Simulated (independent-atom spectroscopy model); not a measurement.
Model calculation of the angle-resolved photoelectron peak ratio of a uniform film on a substrate, with effective attenuation lengths from TPP-2M inelastic mean free paths (nominal band gaps) corrected for elastic scattering by the single-scattering albedo, Dirac-Hartree-Slater cross sections, magic-angle geometry in the dipole approximation. Angles are from the surface normal. Film SrTiO₃ (5.05 g/cm³) on Al₂O₃ (3.95 g/cm³), photon energy 1486.7 eV, peaks Ti 2p3/2 (film) and Al 2s (substrate).

Attenuation lengths: 1.70 nm for the film peak in the film, 2.17 nm for the substrate peak in the film and 2.81 nm in the substrate.

Question: The model is R = R∞·[1 − exp(−d/(L_f cos θ))]/exp(−d/(L_s cos θ)), with L_f and L_s the lengths of the film and substrate peaks in the film, and R∞ = 1.451 the ratio of the two bulk signals. How thick is the film?

| emission angle (°) | film/substrate ratio |
| --- | --- |
| 0 | 0.938 |
| 10 | 0.955 |
| 20 | 1.01 |
| 30 | 1.11 |
| 40 | 1.30 |
| 45 | 1.43 |
| 50 | 1.62 |
| 55 | 1.88 |

Answer: d = 0.93 nm. At normal emission 1 − exp(−d/L_f) = 0.421 and exp(−d/L_s) = 0.651, which gives R ≈ 0.938.
